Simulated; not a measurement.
LaSF in space group P4/nmm (No. 129; F on 2a, La on 2c, S on 2c) is relaxed with PBE (plane waves, PAW). What lattice parameters of the conventional cell result?

a = 4.056 Å, c = 7.027 Å.

Give the free coordinates with the occupied sites.

In one choice of origin and axes:

```csv
atom,site,symmetry,x,y,z
F,2a,-4m2,0.0000,0.0000,0.0000
La,2c,4mm,0.5000,0.0000,0.2317
S,2c,4mm,0.0000,0.5000,0.3506
```

Is it a metal or does it have a gap at this level?

A gap of 1.49 eV, direct.

The workflow started from an entry of the Crystallography Open Database (COD). Its standing as an ambient phase is unchecked. The PBE relaxation kept the symmetry of its start; its stability against distortions is not shown here. Spin–orbit coupling is left out wherever it is not named.

Potentials: the later of the program's two PAW sets.
